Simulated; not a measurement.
NbAu2 (space group P6/mmm)

```yaml
crystal:
  lattice:
    - [4.68744, 0.00000, 0.00000]
    - [-2.34372, 4.05944, 0.00000]
    - [0.00000, 0.00000, 2.76720]
  atoms:
    - { symbol: Nb, position: [0.00000, 0.00000, 0.00000] }
    - { symbol: Au, position: [0.66667, 0.33333, 0.50000] }
    - { symbol: Au, position: [0.33333, 0.66667, 0.50000] }
```

This relaxed cell (volume V₀) is scaled evenly in all directions, its shape held. Symmetry pins the atoms to their sites.

Method: PBE (plane waves to 420 eV, PAW, scalar-relativistic). k mesh 12×12×17 (Γ-centred), Fermi-Dirac smearing 0.05 eV. E stands for the smeared free energy. Stress and pressure are positive under compression. With the shape held, the modulus is that of even scaling; a crystal free to change shape is softer. NbAu2 is run without spin polarisation. NbAu2 was relaxed with its symmetry unable to fall. Spin-orbit coupling is left out, though Au is heavy. The zero of ΔE is the relaxed starting cell. The last digit holds for this mesh only.

```
V (Å³/atom)  ΔE (meV/atom)
-----------  -------------
16.499            withheld
16.762                21.8
17.025                 9.4
17.289                 2.3
17.552                 0.0
17.815                 2.1
18.078                 8.3
18.342                18.1
18.605                31.2
```

Task: Fit a third-order Birch-Murnaghan form (E₀, V₀, B₀, B₀′ free) to the given rows and predict ΔE at V = 16.499.

Result: Least squares on the 8 given rows: ΔE = E₀ + (9V₀B₀/16)·y²·[2 + (B₀′ − 4)y], y = (V₀/V)^(2/3) − 1, with V₀ = 17.552 Å³/atom, B₀ = 178.5 GPa (160.2 GPa = 1 eV/Å³; the term in eV is multiplied by 1000), B₀′ = 5.20, E₀ = 0.01 meV/atom; root-mean-square residual 0.02 meV/atom. At 16.499 the fit gives 40.0 meV/atom; the calculation gives 40.1 meV/atom, so the extrapolation is off by -0.1 (-0.2 %). For the pressure the fit gives 13.0 GPa against the computed 13.0 GPa.

(A scan under strain: stresses follow from slopes of the energy per volume, elastic moduli from its curvatures.)
